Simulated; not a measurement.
The relaxed structure here is a generated cell of Re: the first start was made by placing the elements on the sites of a structure type, and the end was not matched to a known phase here, so it may be hypothetical. Known forms of Re include space group No. 194.

A relaxed structure of Re. Space group Pm-3n (No. 223). Calculation: r2SCAN (plane waves to 500 eV, PAW, scalar-relativistic).

```xyz
8
Lattice="4.9233 0.0000 0.0000 0.0000 4.9233 0.0000 0.0000 0.0000 4.9233" Properties=species:S:1:pos:R:3 pbc="T T T"
Re     1.2308     0.0000     2.4617
Re     3.6925     0.0000     2.4617
Re     0.0000     2.4617     1.2308
Re     0.0000     2.4617     3.6925
Re     2.4617     1.2308     0.0000
Re     2.4617     3.6925     0.0000
Re     0.0000     0.0000     0.0000
Re     2.4617     2.4617     2.4617
```

Volume per atom: 14.92 Å³
Band gap: no gap (metallic)
Density of states at the Fermi level: about 1.2 states/eV/atom (0.05 eV Fermi–Dirac broadening, 10×10×10 k-mesh)
Shortest distances: Re–Re 2.46 Å
k-mesh: 10×10×10

Band energies at high-symmetry points (eV from the Fermi level; labels of this space group; no spin-orbit coupling), from −5 eV up to 1.7 eV:

```csv
point,energies
Γ,-4.95 -4.95 -4.95 -4.40 -4.40 -4.40 -4.22 -3.60 -3.60 -3.23 -3.23 -3.23 -3.12 -3.12 -1.93 -1.93 -1.93 0.18 0.18 0.18 0.21 0.21 0.21 0.50 0.50 1.59 1.59
X,-4.72 -4.72 -4.11 -4.11 -3.91 -3.91 -2.97 -2.97 -2.67 -2.67 -2.56 -2.56 -2.26 -2.26 -0.85 -0.85 -0.72 -0.72 -0.25 -0.25 0.70 0.70 1.53 1.53
M,-4.96 -4.81 -4.81 -4.65 -4.46 -4.25 -4.12 -4.12 -3.85 -3.45 -3.24 -3.06 -3.06 -2.75 -2.34 -2.34 -1.24 -1.24 -1.22 -0.98 -0.27 -0.23 0.82 0.90 1.07 1.07 1.18
R,-4.90 -4.90 -4.90 -4.90 -3.92 -3.92 -3.92 -3.92 -3.92 -3.92 -2.85 -2.85 -2.85 -2.85 -2.85 -2.85 -0.12 -0.12 -0.12 -0.12 -0.12 -0.12 1.73 1.73 1.73 1.73 1.73 1.73
```

No spin polarisation in the result.

The run could not lose the symmetry of its start, so the end can be a saddle point.

All atoms sit on sites fixed by symmetry, so only the cell could relax.
